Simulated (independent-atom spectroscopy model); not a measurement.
Calculated for a thin film: kinematic factor at the mean atomic weight, Rutherford cross section in the laboratory frame with L'Ecuyer screening, area = atoms × cross section. Energy loss, isotope splitting and nuclear resonances are left out, resolution is ideal, and atoms about as light as the ion give no peak. Conditions: 2.3 MeV ⁴He ions, scattering angle 165°.

Q: Which composition gives this spectrum?

| energy (keV) | relative intensity |
| --- | --- |
| 1984 | 40.7 |
| 2021 | 100.0 |
| 2056 | 64.6 |

In this model the signal per atom, relative to the largest, is 0.630 for the peak at 1984, 0.774 for the peak at 2021, 1.00 for the peak at 2056.

A. Ce₃Sb₅Pd₆
B. CeSbPd
C. CeSb₂Pd₂
D. CeSb₂Pd

A: D. Assignments: 1984 Pd, 2021 Sb, 2056 Ce. Intensity over signal per atom gives Pd 40.7/0.630 ≈ 65, Sb 100.0/0.774 ≈ 130, Ce 64.6/1.00 ≈ 65, in the ratio 1 : 2 : 1.
